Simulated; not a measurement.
The relaxed structure here is a generated cell of CdS: the first start was made by placing the elements on the sites of a structure type, and the end was not matched to a known phase here, so it may be hypothetical. Known forms of CdS include space group No. 186, 216.

The end point of a relaxation of CdS. Space group R-3m (No. 166). Level of theory: r2SCAN (plane waves to 500 eV, PAW, scalar-relativistic).

Space group R-3m, hexagonal axes (No. 166); a = b = 4.256 Å, c = 20.157 Å, α = β = 90.00°, γ = 120.00°

| atom | site | symmetry | x | y | z |
|---|---|---|---|---|---|
| Cd | 6c | 3m | 0.0000 | 0.0000 | 0.2965 |
| S | 6c | 3m | 0.0000 | 0.0000 | 0.1699 |
(The calculation used a cell of 4 atoms; values per cell refer to that cell.)

| Property | Value |
|---|---|
| Volume per atom | 26.34 Å³ |
| Density | 4.55 g/cm³ |
| Band gap | no gap (metallic) |
| Density of states at the Fermi level | about 0.62 states/eV/atom (0.05 eV Fermi–Dirac broadening, 13×13×13 k-mesh) |
| Shortest distances | S–S 2.46 Å; Cd–S 2.55 Å; Cd–Cd 2.87 Å |
| k-mesh | 13×13×13 |

Band energies at high-symmetry points (eV from the Fermi level; labels of this space group; no spin-orbit coupling), from −5 eV up to 3.3 eV:

```
point                                       energies
-----  ---------------------------------------------
Γ                                  -0.59 -0.28 -0.28
T                       -3.26 -1.57 -0.32 -0.32 1.31
H2          -4.22 -3.70 -1.63 -1.21 -0.94 -0.61 0.65
H0          -4.22 -3.70 -1.63 -1.21 -0.94 -0.61 0.65
L       -4.53 -3.68 -3.07 -2.06 -1.79 1.34 2.17 3.15
S0     -4.03 -3.86 -1.45 -1.30 -0.96 -0.75 0.62 3.28
S2     -4.03 -3.86 -1.45 -1.30 -0.96 -0.75 0.62 3.28
F       -4.74 -3.99 -3.43 -1.26 -0.83 1.33 2.46 3.29
```

The run was made without spin polarisation, so a magnetic state was not tested.

The run could not lose the symmetry of its start: the end is stationary, and may be a saddle point rather than a minimum.

It was reached from a four-atom cell of the F-43m (No. 216) structure (zinc blende type) in which one Cd and one S had swapped places. It lies 1.16 eV/atom above the unswapped structure.
